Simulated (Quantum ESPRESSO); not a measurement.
Field gradients of Cd$_{4}$Te$_{3}$Se from a PBE PAW density (pw.x of a modified build of Quantum ESPRESSO, JTH datasets) with the all-electron reconstruction of Petrilli and co-workers. The input of pw.x:

```
&CONTROL
  calculation = 'scf'
  prefix = 'x'
  pseudo_dir = './pseudo'
  outdir = './out'
  tprnfor = .true.
/
&SYSTEM
  ibrav = 0
  nat = 8
  ntyp = 3
  ecutwfc = 40
  ecutrho = 160
  occupations = 'fixed'
  nbnd = 40
/
&ELECTRONS
  conv_thr = 1e-11
/
ATOMIC_SPECIES
Cd 112.414 Cd.GGA_PBE-JTH.UPF
Te 127.600 Te.GGA_PBE-JTH.UPF
Se 78.971 Se.GGA_PBE-JTH.UPF
CELL_PARAMETERS angstrom
    4.571940000000     0.000000000000     0.000000000000
    0.000000000000     9.154080000000     0.000000000000
    0.000000000000     0.000000000000     6.431040000000
ATOMIC_POSITIONS crystal
Cd     0.000000000000     0.000000000000     0.977690000000
Cd     0.500000000000     0.762500000000     0.509010000000
Cd     0.500000000000     0.237500000000     0.509010000000
Cd     0.000000000000     0.500000000000     0.005980000000
Te     0.000000000000     0.756680000000     0.249780000000
Te     0.000000000000     0.243320000000     0.249780000000
Te     0.500000000000     0.500000000000     0.747120000000
Se     0.500000000000     0.000000000000     0.751650000000
K_POINTS automatic
5 3 4 0 0 0
```
Geometry: a computed entry of the Materials Project; it was not checked against measured cells. It is Cd4Te3Se in Pmm2; whether this form has been observed was not checked. Stability against distortions was not tested.

Vzz is the sum of three terms, each taken along its main axis: the smooth valence density, the ions (nucleus and frozen core) with the augmentation charges of all other spheres, and the all-electron minus smooth density in the atom's own sphere. The split hangs on the datasets.  Cores are frozen. Cd, Te, Se had no test against all-electron runs. Spin–orbit coupling is left out, a limit on Te. Where η passes 0.9 the sign of Vzz means little.

```json
[
 {"site": "Cd1 (atom 1)", "smooth valence density": "-0.006", "ions and other spheres": "0.005", "own sphere": "(withheld)", "Vzz (a.u.)": "(withheld)"},
 {"site": "Cd2 (atoms 2, 3)", "smooth valence density": "0.015", "ions and other spheres": "-0.017", "own sphere": "(withheld)", "Vzz (a.u.)": "(withheld)"},
 {"site": "Cd3 (atom 4)", "smooth valence density": "0.008", "ions and other spheres": "-0.009", "own sphere": "(withheld)", "Vzz (a.u.)": "(withheld)"},
 {"site": "Te1 (atoms 5, 6)", "smooth valence density": "-0.007", "ions and other spheres": "0.010", "own sphere": "(withheld)", "Vzz (a.u.)": "(withheld)"},
 {"site": "Te2 (atom 7)", "smooth valence density": "-0.015", "ions and other spheres": "0.018", "own sphere": "(withheld)", "Vzz (a.u.)": "(withheld)"}
]
```

**Question.** What belongs in the gaps?

**Answer.** 
- Cd1 (atom 1), own sphere: 0.039
- Cd1 (atom 1), Vzz (a.u.): 0.039
- Cd2 (atoms 2, 3), own sphere: 0.093
- Cd2 (atoms 2, 3), Vzz (a.u.): 0.090
- Cd3 (atom 4), own sphere: 0.025
- Cd3 (atom 4), Vzz (a.u.): 0.025
- Te1 (atoms 5, 6), own sphere: 0.331
- Te1 (atoms 5, 6), Vzz (a.u.): 0.334
- Te2 (atom 7), own sphere: 0.386
- Te2 (atom 7), Vzz (a.u.): 0.390
